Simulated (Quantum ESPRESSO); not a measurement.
```xyz
14
Lattice="0.0000 5.1390 5.1390 5.1390 0.0000 5.1390 5.1390 5.1390 0.0000" Properties=species:S:1:pos:R:3 pbc="T T T"
Al     1.2847     1.2847     1.2847
Al     1.2847     3.8542     3.8542
Al     3.8542     3.8542     1.2847
Al     3.8542     1.2847     3.8542
Cd     7.7085     7.7085     7.7085
Cd     5.1390     5.1390     5.1390
S      6.5724     6.5724     3.7055
S      6.2750     9.1419     6.2750
S      3.7055     3.7055     3.7055
S      9.1419     6.2750     6.2750
S      6.5724     3.7055     6.5724
S      6.2750     6.2750     9.1419
S      3.7055     6.5724     6.5724
S      9.1419     9.1419     9.1419
```
Geometry: a computed entry of the Materials Project; it was not checked against measured cells. It is Al2CdS4 in Fd-3m; whether this form has been observed was not checked. Stability against distortions was not tested.

A lattice sum over point charges, one formal value an element (Al +3, Cd +2, S -2), with no Sternheimer factor, costs far less than a self-consistent run. Taken along the main axis of each site's self-consistent tensor, it gives:

| site | V along that axis, point charges (a.u.) |
|---|---|
| Al (atoms 1, 2, 3, 4) | -0.005 |
| S (atoms 7, 8, 9, 10, 11, 12, …) | 0.010 |

How do the values of a PBE PAW density (pw.x of a modified build of Quantum ESPRESSO, JTH datasets) with the all-electron reconstruction of Petrilli and co-workers compare?


```json
[
 {"site": "Al", "Vzz, PAW (a.u.)": "-0.050", "PAW over point charges": "11"},
 {"site": "S", "Vzz, PAW (a.u.)": "0.127", "PAW over point charges": "13"}
]
```
  Cores are frozen. Against all-electron runs on small test molecules, this scheme's |Vzz| missed by −7 % on Al, −3 % on S.
